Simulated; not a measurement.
A run. Input:

Input:
```yaml
crystal:
  lattice:
    - [0.0, 2.745, 2.745]
    - [2.745, 0.0, 2.745]
    - [2.745, 2.745, 0.0]
  atoms:
    - { symbol: Yb, position: [0.0, 0.0, 0.0], spin: 1.0 }
kpoints:
  mp_grid: { grid: [10, 10, 10] }
basis: { xc_grid: 2 }
hamiltonian:
  xc: lda
  pseudopotentials: { paw: { folder: ./paw }, kind: paw }
magnetization: { spin_polarized: true }
scf:
  occupations: { method: gaussian, width: 0.1 }
relax:
  f_tol: 0.02
  max_steps: 150
  cell: {}
output: { eigenvalues: true, populations: true }
```

Output (shortened):

```
Yb: projections on atomic orbitals take those of the free atom [Kr 4d10] 4f14 5s2 5p6 5d0 6s2, of charge +0.00 (hamiltonian.pseudopotentials.projection_atoms) …
Pseudopotential: Yb, paw, valence charge 24
Functional definition: SPW92
Crystal: 1 atoms, lattice volume = 41.367 Å³
Basis set: ecut = 420 eV, 869 PW (Γ), exchange–correlation on 54×54×54 points (8 copies of the dense FFT grid, shifted against one another)
Bands: 17, of which v1, the nominal top of the filled ones, is band 12 counted from 1 (11 counted from 0)
Symmetry: 48 space group operations
Space group: Fm-3m (ITA 225), of the structure as read, at distance tolerance 3.5e-5 Å
k-points: 47 of 1000
Starting moments: Σ|m| = 1 μB on 1 of 1 site
Mixer restart at iter 1: flushing history
spin=Collinear: Kerker preconditioning applied to the charge; magnetization (m = ρ↑ − ρ↓) channel mixes plain (no charge-response kernel on spin).
WARN: the starting moments were not kept: the SCF closed with an absolute magnetisation of 1.4e-5 μB, where they sum to 1 μB in size (1 site) …
SCF 1 converged in 13 iterations: F = -13560.642005 eV  dr2 = 4.59e-8
relax step   1: F+E_penalty+E_count = -13560.64200460 eV  Δ(F+E_penalty+E_count) = +0.000e0 eV  max|allowed force component| = 0.000e0 eV/Å  Δτ_max = 0.0000 Å  P = -4.494 GPa  Ω = 41.367 Å³  (13 SCF iters, dr2 threshold 1.00e-7 eV, accepted)
Crystal: 1 atoms, lattice volume = 36.845 Å³
Basis set: ecut = 420 eV, 725 PW (Γ), exchange–correlation on 54×54×54 points (8 copies of the dense FFT grid, shifted against one another)
Starting moments: Σ|m| = 1 μB on 1 of 1 site; this step starts from the density that it was given
spin=Collinear: Kerker preconditioning applied to the charge; magnetization (m = ρ↑ − ρ↓) channel mixes plain (no charge-response kernel on spin).
the starting moments were not kept: the SCF closed with an absolute magnetisation of 1.9e-6 μB, where they sum to 1 μB in size (1 site) …
SCF 2 converged in 12 iterations: F = -13560.759416 eV  dr2 = 4.40e-10
relax step   2: F+E_penalty+E_count = -13560.75941599 eV  Δ(F+E_penalty+E_count) = -1.174e-1 eV  max|allowed force component| = 0.000e0 eV/Å  Δτ_max = 0.0000 Å  P = -3.545 GPa  Ω = 36.845 Å³  energy of the carried Pulay correction = +2.079e-3 eV  (12 SCF …
Crystal: 1 atoms, lattice volume = 31.523 Å³
Basis set: ecut = 420 eV, 609 PW (Γ), exchange–correlation on 54×54×54 points (8 copies of the dense FFT grid, shifted against one another)
spin=Collinear: Kerker preconditioning applied to the charge; magnetization (m = ρ↑ − ρ↓) channel mixes plain (no charge-response kernel on spin).
Mixer restart at iter 6: flushing history
the starting moments were not kept: the SCF closed with an absolute magnetisation of 1.1e-5 μB, where they sum to 1 μB in size (1 site) …
SCF 3 converged in 14 iterations: F = -13560.845930 eV  dr2 = 7.21e-9
relax step   3: F+E_penalty+E_count = -13560.84592951 eV  Δ(F+E_penalty+E_count) = -8.651e-2 eV  max|allowed force component| = 0.000e0 eV/Å  Δτ_max = 0.0000 Å  P = -1.214 GPa  Ω = 31.523 Å³  energy of the carried Pulay correction = +5.145e-3 eV  (14 SCF …
Crystal: 1 atoms, lattice volume = 29.324 Å³
Basis set: ecut = 420 eV, 537 PW (Γ), exchange–correlation on 54×54×54 points (8 copies of the dense FFT grid, shifted against one another)
spin=Collinear: Kerker preconditioning applied to the charge; magnetization (m = ρ↑ − ρ↓) channel mixes plain (no charge-response kernel on spin).
the starting moments were not kept: the SCF closed with an absolute magnetisation of 1.3e-5 μB, where they sum to 1 μB in size (1 site) …
SCF 4 converged in 10 iterations: F = -13560.853880 eV  dr2 = 1.02e-9
relax step   4: F+E_penalty+E_count = -13560.85387957 eV  Δ(F+E_penalty+E_count) = -7.950e-3 eV  max|allowed force component| = 0.000e0 eV/Å  Δτ_max = 0.0000 Å  P = +0.368 GPa  Ω = 29.324 Å³  energy of the carried Pulay correction = +6.679e-3 eV  (10 SCF …
Crystal: 1 atoms, lattice volume = 29.808 Å³
Basis set: ecut = 420 eV, 561 PW (Γ), exchange–correlation on 54×54×54 points (8 copies of the dense FFT grid, shifted against one another)
spin=Collinear: Kerker preconditioning applied to the charge; magnetization (m = ρ↑ − ρ↓) channel mixes plain (no charge-response kernel on spin).
the starting moments were not kept: the SCF closed with an absolute magnetisation of 3.1e-6 μB, where they sum to 1 μB in size (1 site) …
SCF 5 converged in 10 iterations: F = -13560.854030 eV  dr2 = 3.02e-9
relax step   5: F+E_penalty+E_count = -13560.85403041 eV  Δ(F+E_penalty+E_count) = -1.508e-4 eV  max|allowed force component| = 0.000e0 eV/Å  Δτ_max = 0.0000 Å  P = -0.029 GPa  Ω = 29.808 Å³  energy of the carried Pulay correction = +6.325e-3 eV  (10 SCF …
Crystal: 1 atoms, lattice volume = 29.808 Å³
Basis set: ecut = 420 eV, 561 PW (Γ), exchange–correlation on 48×48×48 points (8 copies of the dense FFT grid, shifted against one another)
spin=Collinear: Kerker preconditioning applied to the charge; magnetization (m = ρ↑ − ρ↓) channel mixes plain (no charge-response kernel on spin).
the starting moments were not kept: the SCF closed with an absolute magnetisation of 8.1e-10 μB, where they sum to 1 μB in size (1 site) …
SCF 6 converged in 11 iterations: F = -13560.851932 eV  dr2 = 9.11e-12
relax step   6: F+E_penalty+E_count = -13560.85193189 eV  Δ(F+E_penalty+E_count) = +2.099e-3 eV  max|allowed force component| = 0.000e0 eV/Å  Δτ_max = 0.0000 Å  P = -0.150 GPa  Ω = 29.808 Å³  stress off target by 1.50e-1 GPa  SCF on the basis re-selected at …
Crystal: 1 atoms, lattice volume = 29.628 Å³
spin=Collinear: Kerker preconditioning applied to the charge; magnetization (m = ρ↑ − ρ↓) channel mixes plain (no charge-response kernel on spin).
the starting moments were not kept: the SCF closed with an absolute magnetisation of 2.5e-6 μB, where they sum to 1 μB in size (1 site) …
SCF 7 converged in 8 iterations: F = -13560.852090 eV  dr2 = 2.93e-9
relax step   7: F+E_penalty+E_count = -13560.85208958 eV  Δ(F+E_penalty+E_count) = -1.577e-4 eV  max|allowed force component| = 0.000e0 eV/Å  Δτ_max = 0.0000 Å  P = -0.005 GPa  Ω = 29.628 Å³  energy of the carried Pulay correction = +6.992e-5 eV  (8 SCF …
Crystal: 1 atoms, lattice volume = 29.628 Å³
spin=Collinear: Kerker preconditioning applied to the charge; magnetization (m = ρ↑ − ρ↓) channel mixes plain (no charge-response kernel on spin).
the starting moments were not kept: the SCF closed with an absolute magnetisation of 2.5e-9 μB, where they sum to 1 μB in size (1 site) …
SCF 8 converged in 10 iterations: F = -13560.852013 eV  dr2 = 1.06e-12
relax step   8: F+E_penalty+E_count = -13560.85201290 eV  Δ(F+E_penalty+E_count) = +7.668e-5 eV  max|allowed force component| = 0.000e0 eV/Å  Δτ_max = 0.0000 Å  P = -0.007 GPa  Ω = 29.628 Å³  stress off target by 7.22e-3 GPa  SCF on the basis re-selected at …
the relaxation's final electronic state is not compared with the one that a single-point calculation of its input finds at the relaxed geometry …
SCF converged after 10 iterations
Magnetization:  0.0000 μB (12.0000 up, 12.0000 down)
Absolute magnetization: 0.0000 μB (∫|ρ↑−ρ↓|, with the PAW one-centre terms)
Spin contamination: 0.0000 ħ² per cell (⟨S²⟩ above its minimum at these occupations)
Free energy (F): -13560.852013 eV
Harris-Foulkes:  -13560.852013 eV  (|F-HF|=1.82e-12)
Internal energy: -13560.844672 eV  (E = F + TS)
E sigma→0 (E₀):  -13560.848343 eV
Entropy (-TS):   -0.007340 eV (-7.340 meV/atom)
Fermi energy:    12.655753 eV
--- Per-component energies (eV) ---
  E_band       = 48.415095
  E_kinetic    = 347.115927
  E_local      = -6266.970350  (includes V_loc(G=0)·N_el)
  E_nonlocal   = 960.161918
  E_hartree    = 2713.334514
  E_xc         = -160.295018
  E_vxc        = -187.803482  (∫ρ·V_xc dr)
  E_paw        = -7285.418690  (= ΣΔE_a)
  E_vpaw       = -230.758066  (= ΣTr[D̂ρ^β])
  E_aug_tail   = 0.000013  (compensation charges beyond the density's cutoff)
  E_ewald      = -3870.954060
  E_core_change = 2.181074  (= ΣΔE_core)
  E_smearing   = -0.007340  (= −TS)
  E_closure    = 0.000000  (closes the sum)
  Σ components = -13560.852013   (vs F -13560.852013, Δ=0.00e0)
--- Forces (eV/Å), atoms counted from 1 ---
  atom   1  Yb     0.00000000     0.00000000     0.00000000
  max |Σ_I F_I| component: 0.0 eV/Å
--- Stress (GPa, compression-positive) ---
       -0.007216       0.000000       0.000000
        0.000000      -0.007216       0.000000
        0.000000       0.000000      -0.007216
  P = ⅓ Tr σ = -0.0072 GPa (-0.072 kbar)
--- Band table (eV; the first three rows and the last of 94) ---
  k-point 0 ↑: bands = ["-38.8310", "-10.8605", "-10.8605", "-10.8605", "7.1189", "12.0606", "12.1999", "12.1999", "12.1999", "12.3530", "12.3530", "12.3530", "15.6482", "15.6482", "15.6482", "18.2236", "18.2236"]
  k-point 1 ↑: bands = ["-38.8272", "-10.9265", "-10.8688", "-10.8688", "7.4052", "12.0624", "12.1937", "12.2076", "12.2076", "12.3335", "12.3335", "12.3535", "15.3217", "15.7924", "15.7924", "18.0581", "18.0581"]
  k-point 2 ↑: bands = ["-38.8170", "-11.0949", "-10.8902", "-10.8902", "8.1962", "12.0719", "12.1777", "12.2272", "12.2272", "12.2927", "12.2927", "12.3548", "14.6400", "15.9910", "15.9910", "17.9622", "17.9622"]
  k-point 46 ↓: bands = ["-38.7766", "-11.3409", "-11.2250", "-11.1006", "11.9601", "12.1721", "12.2009", "12.2075", "12.2344", "12.2487", "12.2819", "12.5206", "13.2567", "14.0925", "16.4259", "20.7640", "21.3572"]
--- Relaxed structure (6 steps of the walk, 6 accepted, 2 SCFs on fresh bases) ---
  F+E_penalty+E_count = -13560.85201290 eV   max|allowed force component| = 0.000e0 eV/Å   (the final SCF, on the basis selected at the relaxed cell)
  cell:  # Å, volume = 29.6277 Å³
    - [0.0, 2.455967130180744, 2.455967130180744]
    - [2.455967130180744, 0.0, 2.455967130180744]
    - [2.455967130180744, 2.455967130180744, 0.0]
  atoms:
    - { symbol: Yb, position: [0.0, 0.0, 0.0] }
--- Löwdin populations: 1 site ---
  site symbol       q [e]    m [muB]
     0     Yb     23.9862     0.0000
  spilling = 0.000573 (of n_electrons = 24.000000)
```

Cost: roughly 40 core-seconds on shared cores.

Symmetry was held in the LDA relaxation. The workflow began spin-polarised and lost its moments. The 4f shell is in the valence. No Hubbard U is applied. Spin–orbit coupling is left out wherever it is not named.

Potentials: the earlier of the program's two PAW sets. The files were generated under PBE; for other functionals the program regenerates the frozen cores, and for LDA and PBEsol the local potential too.

The program is a plane-wave DFT code.
